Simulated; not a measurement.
Clean, relaxed (111) surface of Al, space group Fm-3m (No. 225) (top face towards +c; held atoms: 1, 2, 3, 4, 5, 6, 7, 8, 9):

```yaml
crystal:
  lattice:
    - [8.44864, 0.00000, 0.00000]
    - [-4.22432, 7.31673, 0.00000]
    - [0.00000, 0.00000, 20.59886]
  atoms:
    - { symbol: Al, position: [0.22222, 0.11111, 0.38837] }
    - { symbol: Al, position: [0.22222, 0.44444, 0.38837] }
    - { symbol: Al, position: [0.22222, 0.77778, 0.38837] }
    - { symbol: Al, position: [0.55556, 0.11111, 0.38837] }
    - { symbol: Al, position: [0.55556, 0.44444, 0.38837] }
    - { symbol: Al, position: [0.55556, 0.77778, 0.38837] }
    - { symbol: Al, position: [0.88889, 0.11111, 0.38837] }
    - { symbol: Al, position: [0.88889, 0.44444, 0.38837] }
    - { symbol: Al, position: [0.88889, 0.77778, 0.38837] }
    - { symbol: Al, position: [0.44444, 0.22222, 0.50314] }
    - { symbol: Al, position: [0.44444, 0.55556, 0.50314] }
    - { symbol: Al, position: [0.44444, 0.88889, 0.50314] }
    - { symbol: Al, position: [0.77778, 0.22222, 0.50314] }
    - { symbol: Al, position: [0.77778, 0.55556, 0.50314] }
    - { symbol: Al, position: [0.77778, 0.88889, 0.50314] }
    - { symbol: Al, position: [0.11111, 0.22222, 0.50314] }
    - { symbol: Al, position: [0.11111, 0.55556, 0.50314] }
    - { symbol: Al, position: [0.11111, 0.88889, 0.50314] }
    - { symbol: Al, position: [0.66667, 0.33333, 0.61804] }
    - { symbol: Al, position: [0.66667, 0.66667, 0.61804] }
    - { symbol: Al, position: [0.66667, 0.00000, 0.61804] }
    - { symbol: Al, position: [0.00000, 0.33333, 0.61804] }
    - { symbol: Al, position: [0.00000, 0.66667, 0.61804] }
    - { symbol: Al, position: [0.00000, 0.00000, 0.61804] }
    - { symbol: Al, position: [0.33333, 0.33333, 0.61804] }
    - { symbol: Al, position: [0.33333, 0.66667, 0.61804] }
    - { symbol: Al, position: [0.33333, 0.00000, 0.61804] }
```

Level of theory: DFT PBE+D3(BJ), scalar-relativistic, plane waves, PAW. Plane waves to 420 eV, a k mesh through Γ of 3×3×1 on the computed 40-atom cell and Gaussian smearing (0.10 eV); no spin polarisation. The cell repeats along c with a dipole correction in the vacuum.

SiH3N(CH3)2 is put on the top face, one molecule per 61.8 Å², and relaxed from 2 starts; the cell is lengthened along c to keep the vacuum. E_ads is per molecule, from the clean relaxed slab and the free relaxed molecule; negative means bound; no zero-point or thermal terms, forces under 0.04 eV/Å, and the free molecule is spin-polarised where open-shell. Heights count from the highest slab atom. Δp counts per cell along +c.

```csv
start,E_ads (eV),molecule,lowest atom's height (Å),shortest contact,Δφ top (eV),Δp (e·Å)
"upright, lowest atom H over a hollow Al-Al-Al site",-0.32,whole,2.76,H–Al 2.89 Å,+0.20,-0.072
"flat, lowest atom H over a bridge Al-Al site",-0.56,whole,2.14,H–Al 2.15 Å,-0.47,+0.160
```

Each end is the local minimum that its start leads to.

Spin polarisation was left out, and a magnetic state may lie lower.

Wall time of the runs, where recorded: PBE+D3(BJ) cell relaxation, 2.6 s on 2 threads; PBE+D3(BJ) single point (3 runs, 13 to 40 atoms), 8.9 to 35 s each on 4 threads; PBE+D3(BJ) relaxation (3 runs, 27 to 40 atoms), 14 s to 13 min each on 4 threads. They ran on various Arm Neoverse and Intel Xeon processors. Launch command of the longest: `dft run input.yaml --threads 4 --pin off --max-ram 10240MiB --backend cpu --events-out ev --progress --plain --runs-dir out`. Each time covers all that its run computed. The hosts were shared, and the program was a development build.
